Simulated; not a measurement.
## Strain response of Tl$_{2}$Pt

Computed with an electronic-structure code, DFT PBEsol, scalar-relativistic, plane waves, PAW. (420 eV cutoff, 6×6×6 k-mesh, Gaussian smearing of 0.10 eV, no spin polarisation)

Starting point, cell and atoms relaxed:

```yaml
crystal:
  lattice:
    - [6.86384, 0.00000, 0.00000]
    - [0.00000, 6.86384, 0.00000]
    - [0.00000, 0.00000, 5.55707]
  atoms:
    - { symbol: Tl, position: [0.16021, 0.66021, 0.00000] }
    - { symbol: Tl, position: [0.83979, 0.66021, 0.50000] }
    - { symbol: Tl, position: [0.83979, 0.33979, 0.00000] }
    - { symbol: Tl, position: [0.16021, 0.33979, 0.50000] }
    - { symbol: Tl, position: [0.66021, 0.16021, 0.50000] }
    - { symbol: Tl, position: [0.33979, 0.16021, 0.00000] }
    - { symbol: Tl, position: [0.33979, 0.83979, 0.50000] }
    - { symbol: Tl, position: [0.66021, 0.83979, 0.00000] }
    - { symbol: Pt, position: [0.00000, 0.00000, 0.25000] }
    - { symbol: Pt, position: [0.00000, 0.00000, 0.75000] }
    - { symbol: Pt, position: [0.50000, 0.50000, 0.75000] }
    - { symbol: Pt, position: [0.50000, 0.50000, 0.25000] }
```

Deformation: biaxial strain in the a-b plane, with the length and tilt of c and the atoms relaxed, all within the symmetry that the strain leaves. Energies are extrapolated to zero smearing. On this cell's mesh the reference holds a stress of up to 0.29 GPa.

Spin–orbit coupling is left out, which can shift energies with elements as heavy as these.

```
strain (%)  ΔE (meV/atom) a (Å) b (Å) c (Å)
      -3.0           17.5  6.658  6.658  5.715
      -2.0            7.7  6.727  6.727  5.655
      -1.0            1.9  6.795  6.795  5.606
      +0.0            0.0  6.864  6.864  5.557
      +1.0            2.2  6.932  6.932  5.530
      +2.0            8.3  7.001  7.001  5.499
```

(1) What stiffness (1/V) d²E/dε² at zero strain does a cubic fit over all points give?

(2) How does the free axis c answer a small strain?

Results:

(1) A cubic fit gives (1/V) d²E/dε² = 293 GPa at zero strain (twice the biaxial modulus).

(2) Between the innermost points its strain is -0.69 times the applied one.

Cost: 6 runs of about 23 core-minutes in all, on Intel Xeon Platinum 8259CL (Skylake/Cascade Lake) (shared hosts).